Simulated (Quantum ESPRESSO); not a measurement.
Electric field gradients in KCdF$_{3}$ (changed cell)

```xyz
5
Lattice="4.3602 0.0000 0.0000 0.0000 4.3602 0.0000 0.0000 0.0000 4.4259" Properties=species:S:1:pos:R:3 pbc="T T T"
K      0.0000     0.0000     0.0000
Cd     2.1801     2.1801     2.2130
F      0.0000     2.1801     2.2130
F      2.1801     0.0000     2.2130
F      2.1801     2.1801     0.0000
```
The cell was made here from a computed Materials Project entry: strained by +1 % along the cube axis and by -0.5 % across it, atoms relaxed (PBE without dispersion, pw.x of a modified build of Quantum ESPRESSO, symmetry kept). The parent is KCdF3 in Pm-3m; whether this form has been observed was not checked. Stability against distortions was not tested.

Principal values are ordered |Vxx| ≤ |Vyy| ≤ |Vzz|, η = (Vxx − Vyy)/Vzz, and C_Q = eQVzz/h is given by its size. Cores are frozen. Against all-electron runs on small test molecules, this scheme's |Vzz| missed by −6 to +4 % (−29 % in KF) on F. Cd had no test against all-electron runs.

Quadrupole moments taken as inputs (sizes, barn, from the tables of PySCF and pymatgen): ³⁹K 0.0585.

Q: What do the calculations give at each independent site (field gradients by the PAW reconstruction of the field gradient on a scalar-relativistic PBE ground state (Quantum ESPRESSO, JTH datasets), 22.5 Ha, k-mesh 5×5×5 through Γ)?

A: 
| site | site symmetry | Vzz (10²¹ V/m²) | η_Q | ∣C_Q∣ (MHz) |
|---|---|---|---|---|
| K (atom 1) | 4/mmm | under 0.2 | – | under 0.27 (³⁹K) |
| Cd (atom 2) | 4/mmm | 1.46 | 0.00 | – |
| F1 (atoms 3, 4) | mmm | 8.54 | 0.01 | – |
| F2 (atom 5) | 4/mmm | 8.11 | 0.00 | – |
